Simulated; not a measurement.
A run. Input:

Input:
```yaml
crystal:
  lattice:
    - [2.9623524898, 0.0, 0.0]
    - [-1.4811762449, 2.5654725111, 0.0]
    - [0.0, 0.0, 23.2644386676]
  atoms:
    - { symbol: Ti, position: [0.3333333333, 0.6666666667, 0.4462376606] }
    - { symbol: Ti, position: [0.6666666667, 0.3333333333, 0.5537623394] }
    - { symbol: Ti, position: [0.6666666667, 0.3333333333, 0.9462376606] }
    - { symbol: Ti, position: [0.3333333333, 0.6666666667, 0.0537623394] }
    - { symbol: Ti, position: [0.0, 0.0, 0.6539830497] }
    - { symbol: Ti, position: [0.0, 0.0, 0.3460169503] }
    - { symbol: Ti, position: [0.0, 0.0, 0.1539830497] }
    - { symbol: Ti, position: [0.0, 0.0, 0.8460169503] }
    - { symbol: Al, position: [0.6666666667, 0.3333333333, 0.75] }
    - { symbol: Al, position: [0.3333333333, 0.6666666667, 0.25] }
    - { symbol: N, position: [0.6666666667, 0.3333333333, 0.1054420775] }
    - { symbol: N, position: [0.3333333333, 0.6666666667, 0.8945579225] }
    - { symbol: N, position: [0.3333333333, 0.6666666667, 0.6054420775] }
    - { symbol: N, position: [0.6666666667, 0.3333333333, 0.3945579225] }
    - { symbol: N, position: [0.0, 0.0, 0.5] }
    - { symbol: N, position: [0.0, 0.0, 0.0] }
kpoints:
  mp_grid: { grid: [16, 16, 2] }
basis: { xc_grid: 2 }
hamiltonian:
  xc: pbesol
  pseudopotentials: { kind: paw }
scf:
  occupations: { method: gaussian, width: 0.05 }
relax:
  f_tol: 0.002
  max_steps: 60
  cell: { stress_tol: 0.03 }
output: { eigenvalues: true }
```

Output (shortened):

```
Pseudopotential: Ti, paw, valence charge 12
Pseudopotential: Al, paw, valence charge 3
Pseudopotential: N, paw, valence charge 5
Functional definition: PBEsol
Crystal: 16 atoms, lattice volume = 176.806 Å³
Basis set: ecut = 420 eV, 3377 PW (Γ), exchange–correlation on 40×40×320 points (8 copies of the dense FFT grid, shifted against one another)
Bands: 82, of which v1, the nominal top of the filled ones, is band 66 counted from 1 (65 counted from 0)
Symmetry: 24 space group operations
Space group: P63/mmc (ITA 194), of the structure as read, at distance tolerance 5.6e-5 Å
k-points: 60 of 512
SCF 1 converged in 7 iterations: F = -23137.255864 eV  dr2 = 1.74e-8
relax step   1: F+E_penalty+E_count = -23137.25586427 eV  Δ(F+E_penalty+E_count) = +0.000e0 eV  max|allowed force component| = 1.762e-2 eV/Å  Δτ_max = 0.0000 Å  P = -0.001 GPa  Ω = 176.806 Å³  (7 SCF iters, dr2 threshold 1.00e-7 eV, accepted)
Crystal: 16 atoms, lattice volume = 176.818 Å³
SCF 2 converged in 6 iterations: F = -23137.255866 eV  dr2 = 1.24e-10
relax step   2: F+E_penalty+E_count = -23137.25586602 eV  Δ(F+E_penalty+E_count) = -1.748e-6 eV  max|allowed force component| = 8.217e-3 eV/Å  Δτ_max = 0.0006 Å  P = -0.007 GPa  Ω = 176.818 Å³  energy of the carried Pulay correction = -2.405e-5 eV  (6 SCF …
Crystal: 16 atoms, lattice volume = 176.812 Å³
SCF 3 converged in 6 iterations: F = -23137.255887 eV  dr2 = 5.22e-11
relax step   3: F+E_penalty+E_count = -23137.25588691 eV  Δ(F+E_penalty+E_count) = -2.089e-5 eV  max|allowed force component| = 1.940e-3 eV/Å  Δτ_max = 0.0004 Å  P = -0.003 GPa  Ω = 176.812 Å³  energy of the carried Pulay correction = -1.361e-5 eV  (6 SCF …
Crystal: 16 atoms, lattice volume = 176.812 Å³
SCF 4 converged in 9 iterations: F = -23137.255922 eV  dr2 = 1.18e-14
relax step   4: F+E_penalty+E_count = -23137.25592151 eV  Δ(F+E_penalty+E_count) = -3.460e-5 eV  max|allowed force component| = 1.942e-3 eV/Å  Δτ_max = 0.0000 Å  P = -0.003 GPa  Ω = 176.812 Å³  stress off target by 3.70e-3 GPa  SCF on the basis re-selected at …
SCF converged after 9 iterations
Stability not checked: this state was not tested for a lower state beside it, because too few of the mixer's solves of this state at the end of the SCF gave a …
Free energy (F): -23137.255922 eV
Harris-Foulkes:  -23137.255922 eV  (|F-HF|=7.28e-12)
Internal energy: -23137.252213 eV  (E = F + TS)
E sigma→0 (E₀):  -23137.254067 eV
Entropy (-TS):   -0.003709 eV (-0.232 meV/atom)
Fermi energy:    14.937934 eV
--- Per-component energies (eV) ---
  E_band       = -967.627956
  E_kinetic    = 3038.283794
  E_local      = -13162.021861  (includes V_loc(G=0)·N_el)
  E_nonlocal   = 355.772875
  E_hartree    = 5896.125045
  E_xc         = -1227.568293
  E_vxc        = -1510.786166  (∫ρ·V_xc dr)
  E_paw        = -9821.271901  (= ΣΔE_a)
  E_vpaw       = -1481.127951  (= ΣTr[D̂ρ^β])
  E_aug_tail   = 0.001254  (compensation charges beyond the density's cutoff)
  E_ewald      = -8217.895073
  E_core_change = 1.321945  (= ΣΔE_core)
  E_smearing   = -0.003709  (= −TS)
  E_closure    =  0.000000  (closes the sum)
  Σ components = -23137.255922   (vs F -23137.255922, Δ=0.00e0)
--- Forces (eV/Å), atoms counted from 1 ---
  atom   1  Ti     0.00000000     0.00000000    -0.00021211
  atom   2  Ti     0.00000000     0.00000000     0.00021211
  atom   3  Ti     0.00000000     0.00000000    -0.00021211
  atom   4  Ti     0.00000000     0.00000000     0.00021211
  atom   5  Ti     0.00000000     0.00000000    -0.00132053
  atom   6  Ti     0.00000000     0.00000000     0.00132053
  atom   7  Ti     0.00000000     0.00000000    -0.00132053
  atom   8  Ti     0.00000000     0.00000000     0.00132053
  atom   9  Al     0.00000000     0.00000000     0.00000000
  atom  10  Al     0.00000000     0.00000000     0.00000000
  atom  11  N      0.00000000     0.00000000     0.00194205
  atom  12  N      0.00000000     0.00000000    -0.00194205
  atom  13  N      0.00000000     0.00000000     0.00194205
  atom  14  N      0.00000000     0.00000000    -0.00194205
  atom  15  N      0.00000000     0.00000000     0.00000000
  atom  16  N      0.00000000     0.00000000     0.00000000
  max |Σ_I F_I| component: 3.24e-17 eV/Å
--- Stress (GPa, compression-positive) ---
       -0.003704       0.000000       0.000000
        0.000000      -0.003704       0.000000
        0.000000       0.000000      -0.000495
  P = ⅓ Tr σ = -0.0026 GPa (-0.026 kbar)
--- Band table (eV; the first three rows and the last of 60) ---
  k-point 0: bands = ["-42.4959", "-42.4959", "-42.4509", "-42.4509", "-41.7279", "-41.7278", "-41.7277", "-41.7276", "-19.1693", "-19.1691", "-18.8791", "-18.8788", "-18.6399", "-18.6399", "-18.6399", "-18.6399", "-18.6167", "-18.6167", "-18.6167", …
  k-point 1: bands = ["-42.4959", "-42.4959", "-42.4509", "-42.4509", "-41.7278", "-41.7278", "-41.7277", "-41.7277", "-19.1692", "-19.1692", "-18.8789", "-18.8789", "-18.6400", "-18.6400", "-18.6400", "-18.6400", "-18.6167", "-18.6167", "-18.6167", …
  k-point 2: bands = ["-42.4925", "-42.4925", "-42.4483", "-42.4483", "-41.7251", "-41.7250", "-41.7250", "-41.7249", "-19.1609", "-19.1608", "-18.8786", "-18.8783", "-18.6599", "-18.6599", "-18.6463", "-18.6463", "-18.6400", "-18.6400", "-18.6199", …
  k-point 59: bands = ["-42.3861", "-42.3861", "-42.3826", "-42.3826", "-41.6458", "-41.6458", "-41.6457", "-41.6457", "-19.1021", "-19.1021", "-19.0689", "-19.0689", "-19.0242", "-19.0242", "-18.9523", "-18.9523", "-18.8246", "-18.8246", "-18.7984", …
--- Relaxed structure (3 steps of the walk, 3 accepted, 1 SCFs on fresh bases) ---
  F+E_penalty+E_count = -23137.25592151 eV   max|allowed force component| = 1.942e-3 eV/Å   (the final SCF, on the basis selected at the relaxed cell)
  cell:  # Å, volume = 176.8125 Å³
    - [2.962254725639367, 0.0, 0.0]
    - [-1.4811273628196835, 2.5653878448841945, 0.0]
    - [0.0, 0.0, 23.26684418457114]
  atoms:
    - { symbol: Ti, position: [0.3333333333333333, 0.6666666666666666, 0.44626859509122646] }
    - { symbol: Ti, position: [0.6666666666666666, 0.3333333333333333, 0.5537314049087736] }
    - { symbol: Ti, position: [0.6666666666666666, 0.3333333333333333, 0.9462685950912266] }
    - { symbol: Ti, position: [0.3333333333333333, 0.6666666666666666, 0.053731404908773574] }
    - { symbol: Ti, position: [0.0, 0.0, 0.6539704097659931] }
    - { symbol: Ti, position: [0.0, 0.0, 0.346029590234007] }
    - { symbol: Ti, position: [0.0, 0.0, 0.15397040976599305] }
    - { symbol: Ti, position: [0.0, 0.0, 0.8460295902340071] }
    - { symbol: Al, position: [0.6666666666666666, 0.3333333333333333, 0.75] }
    - { symbol: Al, position: [0.3333333333333333, 0.6666666666666666, 0.25] }
    - { symbol: N, position: [0.6666666666666666, 0.3333333333333333, 0.10545265300789496] }
    - { symbol: N, position: [0.3333333333333333, 0.6666666666666666, 0.8945473469921051] }
    - { symbol: N, position: [0.3333333333333333, 0.6666666666666666, 0.605452653007895] }
    - { symbol: N, position: [0.6666666666666666, 0.3333333333333333, 0.3945473469921051] }
    - { symbol: N, position: [0.0, 0.0, 0.5] }
    - { symbol: N, position: [0.0, 0.0, 0.0] }
```

Cost: around 2.6 core-minutes (rough) on shared cores.

Space group P6_3/mmc. The first step of the workflow began from a Materials Project structure, measured or hypothetical; the Crystallography Open Database files this formula in space group No. 194, but the cells were not matched. Whether it is the stable phase at ambient conditions was not checked. Symmetry was held in the PBEsol relaxation; whether a distortion lowers the energy is not shown. No spin polarisation was allowed.

Potentials: the later of the program's two PAW sets.

The program is a plane-wave DFT code.
